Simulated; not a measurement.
# TiC (rock salt): frozen-phonon scan

Relaxed TiC (rock salt):

```
TiC
1.0
    0.00000     4.29324     4.29324
    2.14662     0.00000     2.14662
    2.14662     2.14662     0.00000
Ti C
2 2
Cartesian
  0.00000   0.00000   0.00000
  2.14662   2.14662   4.29324
  2.14662   2.14662   2.14662
  2.14662   4.29324   4.29324
```

The atoms are displaced by Q × the pattern below (from a DFPT mode at L = (0.5, 0.0, 0.0), largest move 1; Q in Å), at fixed cell. (q is in reciprocal vectors of the primitive cell; the cell shown is doubled to hold the pattern.)

```csv
atom,x,y,z
Ti1,-0.577,0.577,0.577
Ti2,0.577,-0.577,-0.577
```

Atoms not listed stay in place.

Calculation: PBEsol (plane waves to 420 eV, PAW, scalar-relativistic). k mesh 19×19×19 (Γ-centred), Fermi-Dirac smearing 0.05 eV. E stands for the smeared free energy. Compression counts positive. With partly filled bands, energies and forces of such displacements shift with the k mesh and the smearing. The relaxation of TiC began in Pnma and ended in this group. TiC is run without spin polarisation. TiC was relaxed with its symmetry unable to fall. The zero of ΔE is the undisplaced structure.

| Q (Å) | ΔE (eV/cell) | P (GPa) | −dE/dQ from forces (eV/Å) |
|---|---|---|---|
| -0.280 | 2.771 | 22.4 | 18.651 |
| -0.233 | 1.959 | 15.7 | 16.104 |
| -0.187 | 1.272 | 10.1 | 13.294 |
| -0.140 | 0.723 | 5.8 | 10.189 |
| -0.093 | 0.324 | 2.6 | 6.893 |
| -0.047 | 0.081 | 0.7 | 3.478 |
| 0.000 | 0.000 | 0.0 | 0.000 |
| 0.047 | 0.081 | 0.7 | -3.478 |
| 0.093 | 0.324 | 2.6 | -6.893 |
| 0.140 | 0.723 | 5.8 | -10.189 |
| 0.187 | 1.272 | 10.1 | -13.294 |
| 0.233 | 1.959 | 15.7 | -16.104 |
| 0.280 | 2.771 | 22.4 | -18.651 |

Summary:

The energy at Q = 0.280 Å is 2771 meV/cell. Space group of the distorted cell: R-3m (No. 166), lowered from Fm-3m. Symmetry of the curve: even: the same for both signs. Shape of the curve: a single well with its minimum at or next to zero displacement. Harmonic wavenumber from the curvature (finite differences): 461 cm⁻¹. Wavenumber by perturbation theory (DFPT, on another k mesh): 461 cm⁻¹.

(A displaced cell: forces are minus the slopes of the energy, force constants its curvatures, and phonons follow from these.)
